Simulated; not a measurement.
The layers that confine heat around a phase-change memory cell, and thermal barrier coatings, want the lowest attainable thermal conductivity.

MgO serves as the reference. High-temperature limit of the Cahill–Pohl model. A layer 10 nm thick carries 1 GW/m².

Where the numbers come from: v_l, v_t, Young's modulus: PBE, elastic tensor, Hill average; volume per atom: PBE, relaxed cell; gap: PBE.

Runs started from generated or typed cells of the structure named: MgO; GaN; diamond. Whether these are the forms stable at ambient conditions was not checked: SiC (P6₃mc, hP16). Of the phases: diamond is metastable against graphite at zero pressure. Spin–orbit coupling is left out unless named; it moves the gap of GaN by under 0.05 eV.

```
crystal                     v_l (km/s)  v_t (km/s)  V (Å³/atom)  Young's modulus (GPa)  E_g (eV)
--------------------------  ----------  ----------  -----------  ---------------------  --------
SiC (P6₃mc, hP16)                12.05        7.66        10.50                    432      1.78
MgO (rock salt), reference        9.36        5.80         9.62                    278      4.46
GaN (zinc blende)                 7.23        4.17        11.76                    257      1.54
diamond                          17.91       12.16         5.69                   1110      4.13
```

Working rules: κ_min = k_B n^(2/3)(v_l + 2v_t)/2.48 = 0.5567 (v_l + 2v_t)/V^(2/3); drop = flux × thickness/κ_min; relative value = κ_min/κ_min,ref.

Problem. Work out κ_min, temperature drop and relative κ_min for GaN.

Solution. 
- κ_min = 0.5567 × (7.23 + 2 × 4.17)/11.76^(2/3) = 1.676 W/(m·K)
- temperature drop: 1 GW/m² × 10 nm/1.676 = 6.0 K
- relative κ_min: 1.676/2.580 = 0.65

Problem. Which order results for relative κ_min (lowest first)?

Solution. The same steps for every row:

```csv
crystal,κ_min (W/(m·K)),temperature drop (K),κ_min (relative)
"SiC (P6₃mc, hP16)",3.178,3.1,1.23
"MgO (rock salt), reference",2.580,3.9,1.00
GaN (zinc blende),1.676,6.0,0.65
diamond,7.376,1.4,2.86
```

In order of relative κ_min, lowest first: GaN (0.65 ± 0.029), MgO (1.00 ± 0.044), SiC (P6₃mc, hP16) (1.23 ± 0.055), diamond (2.86 ± 0.13). The ± follows from allowances picked for this note (v_l 5 %, v_t 5 %, volume per atom 4 %), carried to first order and added in quadrature, each row's own inputs moving alone; ≈ joins neighbours closer than their two ± added in quadrature. 1 of the 3 others clearly beat the reference on this figure.

κ_min estimates the floor for disordered forms near or above the Debye temperature; it is no prediction for the crystal, which as a rule conducts more, and far more where bonds are stiff. Only crystals with gaps over 1.2 eV at this level were drawn, so that electrons carry little heat when undoped. Where several phases of a formula are at hand, those over 0.1 eV/atom above the lowest were not drawn (by r²SCAN where it compared them, else by the largest value; a layered or molecular lowest phase counts only with a dispersion term); other phases could lie lower still. Crystals of Pb, Bi, Tl or Hg, those whose gap spin–orbit coupling moves by over 0.3 eV, and those of Te, I or Sb with no such test at hand were not drawn. Rows are perfect crystals in the structures named, stable or not; films, defects and interfaces will differ. Rows were sampled with a lean to familiar crystals, related or not, whatever their agreement with measurement; tables with many equal figures were not kept. Limits of the draw: no hydrogen; for moduli and speeds, an anisotropy index under 2.5, no layered crystals; no unfamiliar magnets, and cubic perovskites only if shown or known to be stable. As a rule kept out of such tables: 4f compounds, open-shell compounds run without a Hubbard term, cells found unstable in the tests at hand, cells close to a higher symmetry, and runs set to a pressure or over 12 % in volume from the crystal's fullest run.
